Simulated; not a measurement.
Question: Each is relaxed and computed with plane-wave PAW r²SCAN+D4. Which is the only one with a gap?
A. MgSnS2, P-3m1 (S on 2d, Sn on 1a, Mg on 1b)
B. MgC8, P6/mmm (C on 6l, C on 2c, Mg on 1b)
C. SnC8, P6/mmm (C on 6l, C on 2c, Sn on 1b)
D. MgC6, P6/mmm (C on 6j, Mg on 1b)

Answer: A, MgSnS2, P-3m1 (S on 2d, Sn on 1a, Mg on 1b). MgSnS2: gap 0.42 eV (indirect); MgC8: metal; SnC8: metal; MgC6: metal. Constructed cells (a structure type filled with these elements, in neither database checked): MgSnS2, P-3m1 (S on 2d, Sn on 1a, Mg on 1b); MgC8, P6/mmm (C on 6l, C on 2c, Mg on 1b); SnC8, P6/mmm (C on 6l, C on 2c, Sn on 1b); MgC6, P6/mmm (C on 6j, Mg on 1b). All cells were relaxed under the symmetry of their starts (and spin orders); stability against distortions was not tested throughout. Spin–orbit coupling is left out wherever it is not named.

Potentials: the later of the program's two PAW sets.
